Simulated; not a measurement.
A bilayer cut from bulk PbI$_{2}$ (CdI2 type), in the bulk's stacking and in-plane cell, with 15 Å of vacuum. The upper layer (atoms 4 to 6) slides over the lower.

```
CELL_PARAMETERS angstrom
      4.55992     0.00000     0.00000
      2.27996     3.94900     0.00000
      0.00000     0.00000    25.81668
ATOMIC_POSITIONS crystal
  I  0.66667 0.66667 0.29051
  Pb 0.00000 0.00000 0.36338
  I  0.33333 0.33333 0.43626
  I  0.66667 0.66667 0.56374
  Pb 0.00000 0.00000 0.63662
  I  0.33333 0.33333 0.70949
```

In-plane vectors a = (4.560, 0.000) Å, b = (2.280, 3.949) Å, area 18.01 Å². The shift is s times the vector a (length 4.560 Å), so s = 1 restores the start. Atoms relax along the normal only. γ = [E(shift) − E(0)] / area.

The numbers are results of r2SCAN+rVV10 (plane waves to 500 eV, PAW, scalar-relativistic), not measurements. k mesh 8×8×1 (Γ-centred), Fermi-Dirac smearing 0.05 eV. E is the zero-smearing estimate. PbI2 was relaxed with its symmetry unable to fall. Spin-orbit coupling is left out, though I and Pb are heavy. The zero of γ is zero shift.

```
s      γ (mJ/m²)
-----  ---------
0.000        0.0
0.083        7.2
0.167       20.0
0.250       33.6
0.333       43.6
0.417       49.6
0.500       51.5
0.583       49.6
0.667       43.6
0.750       33.6
0.833       20.0
0.917        7.2
```

Task: Does γ have a local minimum between the ends of the line, and at which s?

Result: No computed point is one.

Task: By a periodic cubic spline through the points, what shear stress does the steepest rise of γ from s = 0 correspond to?

Result: 0.37 GPa. A slope of 1 mJ/m² per Å is 0.01 GPa.

(The slope of γ gives the shear force per area between the displaced halves; near zero shift its curvature is an elastic stiffness.)
